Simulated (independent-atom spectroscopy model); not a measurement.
Calculated for a thin film: kinematic factor at the mean atomic weight, Rutherford cross section in the laboratory frame with L'Ecuyer screening, area = atoms × cross section. Energy loss, isotope splitting and nuclear resonances are left out, resolution is ideal, and atoms about as light as the ion give no peak. Conditions: 2 MeV ⁷Li ions, scattering angle 120°.

Q: Which composition gives this spectrum?

```csv
energy (keV),relative intensity
481,4.5
1397,23.2
1716,100.0
```

In this model the signal per atom, relative to the largest, is 0.0162 for the peak at 481, 0.232 for the peak at 1397, 1.00 for the peak at 1716.

A. Ba₂CoO₄
B. Ba₅Co₅O₁₄
C. BaCoO₂
D. Ba₃Co₁₀O₁₇

A: B. Assignments: 481 O, 1397 Co, 1716 Ba. Intensity over signal per atom gives O 4.5/0.0162 ≈ 280, Co 23.2/0.232 ≈ 100, Ba 100.0/1.00 ≈ 100, in the ratio 14 : 5 : 5.
